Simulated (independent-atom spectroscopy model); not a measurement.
**X-ray reflectivity of In / SiO₂**

Calculated: specular X-ray reflectivity by Parratt recursion with Névot-Croce roughness and Henke factors; no beam divergence or background; θ is the grazing angle of incidence, not 2θ. Photon energy 8047.8 eV; layers from the top.

```csv
layer,density (g/cm³),thickness (nm),roughness of its top (nm)
In,7.31,3.62,0.61
SiO₂,2.2,substrate,0.81
```

(θ (°), log₁₀ R): (0.100, -0.03), (0.150, -0.05), (0.200, -0.08), (0.250, -0.44), (0.300, -0.65), (0.350, -0.84), (0.400, -1.00), (0.450, -1.16), (0.500, -1.31), (0.550, -1.47), (0.600, -1.63), (0.650, -1.79), (0.700, -1.95), (0.750, -2.13), (0.800, -2.30), (0.850, -2.49), (0.900, -2.69), (0.950, -2.90), (1.000, -3.12), (1.050, -3.36), (1.100, -3.61), (1.150, -3.86), (1.200, -4.08), (1.250, -4.26), (1.300, -4.36), (1.350, -4.40), (1.400, -4.41), (1.450, -4.41), (1.500, -4.43), (1.550, -4.45), (1.600, -4.50), (1.650, -4.56), (1.700, -4.63), (1.750, -4.72), (1.800, -4.81), (1.850, -4.92), (1.900, -5.04), (1.950, -5.16), (2.000, -5.30), (2.050, -5.44), (2.100, -5.59), (2.150, -5.74), (2.200, -5.89), (2.250, -6.04), (2.300, -6.18), (2.350, -6.32), (2.400, -6.44), (2.450, -6.56), (2.500, -6.67), (2.550, -6.77)

The reflectivity stays below one half from 0.25° on. Away from its ends the grid shows no minima deeper than 0.02 in log₁₀ R, and log₁₀ R is -6.8 at 2.55°.
